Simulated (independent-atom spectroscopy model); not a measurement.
**HfSO: X-ray fluorescence**

Material: HfSO, density 8.301 g/cm³ (from a DFT-relaxed cell). Simulated primary fluorescence of a thick homogeneous sample (Sherman equation, xraylib cascade cross sections); no secondary enhancement or detector response. Only a fixed set of main lines is modelled (Kα, Kβ; from Sc Lℓ, Lη, Lα, Lβ1-4,6,15, Lγ1-3; from Gd Mα and Mβ, which are rough), and Siegbahn partners within 80 eV are merged at their weighted mean. Lines under 1 keV or 0.3 % are left out.

Conditions: 15 keV photons, incidence 45°, take-off 45° from the surface.

```tsv
energy (keV)	assignment	relative intensity	depth (μm)
1.645	Hf Mα1,2	3.5	0.68
1.699	Hf Mβ	0.61	0.37
6.960	Hf Lℓ	3.7	2.8
7.893	Hf Lα1,2	100.0	3.5
8.139	Hf Lη	1.7	3.6
8.905	Hf Lβ4	11.0	4.1
9.023	Hf Lβ6	1.3	4.2
9.023	Hf Lβ1	74.7	4.2
9.163	Hf Lβ3	14.7	4.2
9.346	Hf Lβ2,15	21.8	4.3
10.516	Hf Lγ1	10.4	3.2
10.866	Hf Lγ2,3	4.3	2.8
```

The depth is the 1/e sampling depth of each line in this geometry.

No peak is listed for S, O: its lines are not excited, lie outside the range or fall under the cut.
